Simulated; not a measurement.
Input file for the program:

Input:
```yaml
crystal:
  lattice:
    - [3.1403000828, 0.0, 0.0]
    - [0.0, 3.1403000828, 0.0]
    - [0.0, 0.0, 3.1403000828]
  atoms:
    - { symbol: Zn, position: [0.5, 0.5, 0.5] }
    - { symbol: Ag, position: [0.0, 0.0, 0.0] }
kpoints:
  mp_grid: { grid: [13, 13, 13] }
hamiltonian:
  xc: r2scan
  pseudopotentials: { kind: paw }
scf:
  occupations: { method: gaussian, width: 0.1 }
relax:
  f_tol: 0.01
  max_steps: 60
  cell: { stress_tol: 0.015 }
output: { eigenvalues: true }
```

Output (shortened):

```
Pseudopotential: Zn, paw, valence charge 12
Pseudopotential: Ag, paw, valence charge 19
Functional definition: r2SCAN
Crystal: 2 atoms, lattice volume = 30.968 Å³
Basis set: ecut = 500 eV, 751 PW (Γ), exchange–correlation on 96×96×96 points (64 copies of the dense FFT grid, shifted against one another)
Bands: 20, of which v1, the nominal top of the filled ones, is band 16 counted from 1 (15 counted from 0)
Symmetry: 48 space group operations
Space group: Pm-3m (ITA 221), of the structure as read, at distance tolerance 3.1e-5 Å
k-points: 84 of 2197
SCF iter   1: F=—  HF=-10929.690017 eV  |F-HF|=—  |Δ(HF+E_count)|=         —  Δρ=1.66e-2  dr2=4.81e-2  dr2_τ=2.03e-3  ethr=1.77e-3  ⟨swp⟩=5.2  Hψ=7047  notcnv=0
preconditioner: auto → none
SCF iter   2: F=—  HF=-10929.678814 eV  |F-HF|=—  |Δ(HF+E_count)|=   1.12e-2  Δρ=3.64e-3  dr2=2.93e-3  dr2_τ=4.69e-4  ethr=1.55e-4  ⟨swp⟩=2.0  Hψ=3650  notcnv=0  defer=42
SCF iter   3: F=—  HF=-10929.677477 eV  |F-HF|=—  |Δ(HF+E_count)|=   1.34e-3  Δρ=3.30e-3  dr2=1.74e-3  dr2_τ=1.26e-4  ethr=9.45e-6  ⟨swp⟩=2.0  Hψ=2730  notcnv=0  defer=42
SCF iter   4: F=—  HF=-10929.677318 eV  |F-HF|=—  |Δ(HF+E_count)|=   1.59e-4  Δρ=1.80e-3  dr2=1.19e-3  dr2_τ=4.02e-5  ethr=5.60e-6  ⟨swp⟩=2.0  Hψ=2844  notcnv=0  defer=42
SCF iter   5: F=—  HF=-10929.676993 eV  |F-HF|=—  |Δ(HF+E_count)|=   3.24e-4  Δρ=3.89e-4  dr2=5.14e-5  dr2_τ=9.78e-7  ethr=3.83e-6  ⟨swp⟩=2.1  Hψ=2062  notcnv=0  defer=42
SCF iter   6: F=—  HF=-10929.676997 eV  |F-HF|=—  |Δ(HF+E_count)|=   3.88e-6  Δρ=7.04e-5  dr2=1.50e-6  dr2_τ=6.85e-8  ethr=1.66e-7  ⟨swp⟩=2.0  Hψ=2686  notcnv=0  defer=42
SCF iter   7: F=-10929.676997 eV  HF=-10929.676997 eV  |F-HF|=3.64e-10  |Δ(HF+E_count)|=   1.27e-7  Δρ=1.32e-5  dr2=2.99e-8  dr2_τ=6.30e-10  ethr=3.23e-10  ⟨swp⟩=5.5  Hψ=8060  notcnv=0
SCF 1 converged in 7 iterations: F = -10929.676997 eV  dr2 = 2.99e-8
relax step   1: F+E_penalty+E_count = -10929.67699725 eV  Δ(F+E_penalty+E_count) = +0.000e0 eV  max|allowed force component| = 0.0 eV/Å  Δτ_max = 0.0000 Å  P = +0.059 GPa  Ω = 30.968 Å³  (7 SCF iters, dr2 threshold 1.00e-7 eV, accepted)
Crystal: 2 atoms, lattice volume = 30.989 Å³
iter 1 solved again at ethr=1.56e-8 eV; its pass at ethr=3.10e-3 eV (dr2=4.84e-6 eV) is discarded
SCF iter   1: F=—  HF=-10929.676972 eV  |F-HF|=—  |Δ(HF+E_count)|=         —  Δρ=1.18e-4  dr2=5.18e-6  dr2_τ=1.12e-5  ethr=1.56e-8  ⟨swp⟩=2.0  Hψ=8379  notcnv=0
preconditioner: auto → none
SCF iter   2: F=—  HF=-10929.676991 eV  |F-HF|=—  |Δ(HF+E_count)|=   1.85e-5  Δρ=1.19e-4  dr2=3.82e-6  dr2_τ=2.67e-7  ethr=1.56e-8  ⟨swp⟩=2.0  Hψ=2929  notcnv=0
SCF iter   3: F=—  HF=-10929.676990 eV  |F-HF|=—  |Δ(HF+E_count)|=   1.03e-6  Δρ=2.54e-5  dr2=9.83e-8  dr2_τ=8.60e-9  ethr=1.23e-8  ⟨swp⟩=2.0  Hψ=2106  notcnv=0
SCF iter   4: F=—  HF=-10929.676990 eV  |F-HF|=—  |Δ(HF+E_count)|=   8.85e-9  Δρ=1.26e-5  dr2=3.12e-8  dr2_τ=5.23e-10  ethr=3.17e-10  ⟨swp⟩=2.0  Hψ=2977  notcnv=0
SCF iter   5: F=—  HF=-10929.676990 eV  |F-HF|=—  |Δ(HF+E_count)|=   4.00e-9  Δρ=8.03e-6  dr2=1.88e-8  dr2_τ=5.49e-10  ethr=1.01e-10  ⟨swp⟩=2.1  Hψ=2530  notcnv=0
SCF iter   6: F=-10929.676990 eV  HF=-10929.676990 eV  |F-HF|=2.49e-10  |Δ(HF+E_count)|=   4.50e-9  Δρ=1.40e-6  dr2=5.18e-10  dr2_τ=1.80e-11  ethr=2.83e-11  ⟨swp⟩=3.0  Hψ=6312  notcnv=0
SCF 2 converged in 6 iterations: F = -10929.676990 eV  dr2 = 5.18e-10
relax step   2: F+E_penalty+E_count = -10929.67698952 eV  Δ(F+E_penalty+E_count) = +7.729e-6 eV  max|allowed force component| = 0.0 eV/Å  Δτ_max = 0.0000 Å  P = -0.013 GPa  Ω = 30.989 Å³  energy of the carried Pulay correction = -1.069e-5 eV  (6 SCF iters, …
Crystal: 2 atoms, lattice volume = 30.989 Å³
iter 1 solved again at ethr=1.67e-8 eV; its pass at ethr=3.10e-3 eV (dr2=5.17e-6 eV) is discarded
SCF iter   1: F=—  HF=-10929.676996 eV  |F-HF|=—  |Δ(HF+E_count)|=         —  Δρ=2.12e-6  dr2=6.10e-10  dr2_τ=1.44e-9  ethr=1.67e-8  ⟨swp⟩=3.3  Hψ=12204  notcnv=0
preconditioner: auto → none
SCF iter   2: F=—  HF=-10929.677001 eV  |F-HF|=—  |Δ(HF+E_count)|=   5.52e-6  Δρ=1.44e-6  dr2=4.24e-10  dr2_τ=4.52e-11  ethr=1.97e-12  ⟨swp⟩=3.0  Hψ=3705  notcnv=0
SCF iter   3: F=—  HF=-10929.677001 eV  |F-HF|=—  |Δ(HF+E_count)|=  2.18e-11  Δρ=6.45e-7  dr2=8.33e-11  dr2_τ=9.41e-12  ethr=1.37e-12  ⟨swp⟩=2.0  Hψ=2582  notcnv=0
SCF iter   4: F=-10929.677001 eV  HF=-10929.677001 eV  |F-HF|=5.46e-12  |Δ(HF+E_count)|=  5.46e-12  Δρ=9.89e-8  dr2=1.50e-12  dr2_τ=2.70e-13  ethr=1.00e-12  ⟨swp⟩=4.2  Hψ=7918  notcnv=0
SCF 3 converged in 4 iterations: F = -10929.677001 eV  dr2 = 1.50e-12
relax step   3: F+E_penalty+E_count = -10929.67700112 eV  Δ(F+E_penalty+E_count) = -1.160e-5 eV  max|allowed force component| = 0.0 eV/Å  Δτ_max = 0.0000 Å  P = -0.013 GPa  Ω = 30.989 Å³  stress off target by 1.26e-2 GPa  SCF on the basis re-selected at this …
basis re-selected at this cell: Δ(F+E_penalty+E_count) = -1.160e-5 eV, ΔP = +0.000 GPa vs the last step
the relaxation is at rest under the 48 symmetry operations that the run kept from its start: a minimum is not shown …
SCF converged after 4 iterations
Stability not checked: this state was not tested for a lower state beside it, because too few of the mixer's solves of this state at the end of the SCF gave a …
Free energy (F): -10929.677001 eV
Harris-Foulkes:  -10929.677001 eV  (|F-HF|=5.46e-12)
Internal energy: -10929.673031 eV  (E = F + TS)
E sigma→0 (E₀):  -10929.675016 eV
Entropy (-TS):   -0.003970 eV (-1.985 meV/atom)
Fermi energy:    15.232228 eV
--- Per-component energies (eV) ---
  E_band       = -211.001314
  E_kinetic    = 658.088949
  E_local      = -3739.003409  (includes V_loc(G=0)·N_el)
  E_nonlocal   = 695.599486
  E_hartree    = 1651.198331
  E_xc         = -303.131970
  E_vxc        = -318.141922  (∫ρ·V_xc dr)
  E_paw        = -5769.151984  (= ΣΔE_a)
  E_vpaw       = -832.212246  (= ΣTr[D̂ρ^β])
  E_aug_tail   = 0.000047  (compensation charges beyond the density's cutoff)
  E_vtau       = 22.271182  (kinetic-family band-sum trace: ∫τ·v_τ [+ j·A + Jᵃ·Aᵃ] dr)
  E_ewald      = -4122.580552
  E_core_change = -0.691929  (= ΣΔE_core)
  E_smearing   = -0.003970  (= −TS)
  E_closure    =  0.000000  (closes the sum)
  Σ components = -10929.677001   (vs F -10929.677001, Δ=0.00e0)
  [band-id]    e_kinetic+e_local+e_nonlocal+2·e_hartree+e_vxc+e_vpaw+e_augmentation_tail+e_vtau = -211.001251   (vs E_band -211.001314, Δ=6.30e-5)
--- Forces (eV/Å), atoms counted from 1 ---
  atom   1  Zn     0.00000000     0.00000000     0.00000000
  atom   2  Ag     0.00000000     0.00000000     0.00000000
  max |Σ_I F_I| component: 0.0 eV/Å
--- Stress (GPa, compression-positive) ---
       -0.012568       0.000000       0.000000
        0.000000      -0.012568       0.000000
        0.000000       0.000000      -0.012568
  P = ⅓ Tr σ = -0.0126 GPa (-0.126 kbar)
--- Band table (eV; the first three rows and the last of 84) ---
  k-point 0: bands = ["-80.1481", "-42.7320", "-42.7320", "-42.7320", "5.2927", "6.8856", "6.8856", "7.5338", "7.5338", "7.5338", "9.4037", "9.4037", "10.5957", "10.5957", "10.5957", "20.9168", "20.9168", "20.9168", "26.4385", "26.6270"]
  k-point 1: bands = ["-80.1480", "-42.7339", "-42.7318", "-42.7318", "5.3959", "6.9055", "6.9138", "7.5321", "7.5321", "7.5418", "9.3894", "9.4272", "10.5416", "10.5416", "10.5879", "20.0645", "21.0898", "21.0898", "26.5347", "26.6175"]
  k-point 2: bands = ["-80.1478", "-42.7393", "-42.7314", "-42.7314", "5.6997", "6.9621", "6.9934", "7.5276", "7.5276", "7.5641", "9.3484", "9.4943", "10.3963", "10.3963", "10.5660", "18.3719", "21.5920", "21.5920", "26.5898", "26.6155"]
  k-point 83: bands = ["-80.1431", "-42.7592", "-42.7592", "-42.7592", "7.2357", "7.2550", "7.2550", "7.8211", "7.8211", "8.6011", "8.6520", "8.6520", "10.9553", "10.9553", "17.1738", "18.3803", "19.1448", "19.1448", "20.6655", "20.6655"]
--- Relaxed structure (2 steps of the walk, 2 accepted, 1 SCFs on fresh bases) ---
  F+E_penalty+E_count = -10929.67700112 eV   max|allowed force component| = 0.0 eV/Å   (the final SCF, on the basis selected at the relaxed cell)
  cell:  # Å, volume = 30.9886 Å³
    - [3.140996480617551, 0.0, 0.0]
    - [0.0, 3.140996480617551, 0.0]
    - [0.0, 0.0, 3.140996480617551]
  atoms:
    - { symbol: Zn, position: [0.5, 0.5, 0.5] }
    - { symbol: Ag, position: [0.0, 0.0, 0.0] }
```

Cost: about 10 core-seconds (a rough figure) on shared cores.

The first step of the workflow began from a Materials Project structure, measured or hypothetical; the Crystallography Open Database files this formula in space group No. 221, but the cells were not matched. Its standing as an ambient phase is unchecked. The r²SCAN relaxation kept the symmetry of its start; whether a distortion lowers the energy is not shown. No spin polarisation was allowed. Scalar-relativistic: spin–orbit coupling is off unless named, which matters more the heavier the elements.

Potentials: the later of the program's two PAW sets.

The program is a plane-wave DFT code.
